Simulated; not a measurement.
A starting guess for Gd:

```
CELL_PARAMETERS angstrom
      3.64000     0.00000     0.00000
     -1.82000     3.15233     0.00000
      0.00000     0.00000     5.78032
ATOMIC_POSITIONS crystal
  Gd 0.33333 0.66667 0.75000
  Gd 0.66667 0.33333 0.25000
```
Starting moments (μB, in the order of the atoms Gd Gd): 7.0 7.0.

What pressure does r²SCAN+D4 (plane waves, PAW) find here?

0.4 GPa.

Cell and atoms are relaxed under the start's symmetry. What changes?

The volume grows by 1.2 % and the energy changes by -3 meV/atom; space group P6_3/mmc. Structure at the end of this first relaxation, on a coarse k-mesh:
```
CELL_PARAMETERS angstrom
      3.62692     0.00000     0.00000
     -1.81346     3.14101     0.00000
      0.00000     0.00000     5.89012
ATOMIC_POSITIONS crystal
  Gd 0.33333 0.66667 0.75000
  Gd 0.66667 0.33333 0.25000
```

The r²SCAN+D4 relaxation kept the symmetry of its start. The runs shown start from the moments given; the last run of the workflow is ferromagnetic, chosen from 2 collinear starts compared on coarse meshes (ties went to the first, and starts can fall back to one state), not a proven ground state. Textbook magnetic order: ferromagnetic. The 4f shell is in the valence, and the state reached may lie above the lowest one. No Hubbard U is applied. The pairwise dispersion correction was not fitted to metals. Scalar-relativistic: spin–orbit coupling is off unless named, which matters more the heavier the elements.

Potentials: the later of the program's two PAW sets.
